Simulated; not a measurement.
With DFT-PBE with PAW potentials, NbN in the hexagonal phase (P-6m2; Nb on 1f, N on 1c) relaxes to a = 2.961 Å, c = 2.882 Å. Nb has 6 nearest neighbours from 2.24 Å (trigonal prismatic); N has 6 nearest neighbours from 2.24 Å (trigonal prismatic). Its formation energy from the elements is -1.13 eV/atom, with no fitted shifts.

Electronic character: metallic (no gap).

The workflow started from a Materials Project entry (that database holds measured and hypothetical structures alike); the Crystallography Open Database files this formula in space group No. 187, but the cells were not matched. It is not the phase usual at ambient conditions (space group No. 225). The cell was relaxed with PBE under the symmetry of its start; its stability against distortions is not shown here. No spin polarisation was allowed. The references are the lowest solids computed at this level, not always the standard phases (solids in place of the gases). Scalar-relativistic: spin–orbit coupling is off unless named, which matters more the heavier the elements.

Potentials: the later of the program's two PAW sets.
